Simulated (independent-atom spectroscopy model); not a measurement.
Calculated: specular X-ray reflectivity by Parratt recursion with Névot-Croce roughness and Henke factors; no beam divergence or background; θ is the grazing angle of incidence, not 2θ. Photon energy 10000 eV (λ = 1.2398 Å).

Task: A film of SrTiO₃ lies on SiO₂ (density 2.2 g/cm³, roughness 0.16 nm). What thickness, density and surface roughness give this curve?

```tsv
θ (°)	log₁₀ R
0.07	-0.01
0.09	-0.01
0.11	-0.01
0.13	-0.02
0.15	-0.02
0.17	-0.03
0.19	-0.03
0.21	-0.04
0.23	-0.07
0.25	-0.19
0.27	-0.93
0.29	-0.75
0.31	-1.74
0.33	-1.23
0.35	-1.29
0.37	-2.12
0.39	-1.90
0.41	-1.62
0.43	-1.94
0.45	-2.86
0.47	-2.21
0.49	-2.02
0.51	-2.34
0.53	-3.30
0.55	-2.63
0.57	-2.36
0.59	-2.59
0.61	-3.47
0.63	-3.16
0.65	-2.70
0.67	-2.77
0.69	-3.39
0.71	-3.92
0.73	-3.09
0.75	-2.98
0.77	-3.33
0.79	-4.72
0.81	-3.60
0.83	-3.23
0.85	-3.36
```

Result: The curve was made with thickness 37.8 nm, density 4.97 g/cm³ and roughness 0.72 nm. In a fit the fringe spacing fixes the thickness, the fringe contrast, and the critical angle where the film's is the higher one, the density, and the decay at high angle the roughness. Three successive clear minima on this grid, from 0.61° to 0.79°, give λ/(2Δsin θ) ≈ 39 nm without a refraction correction.
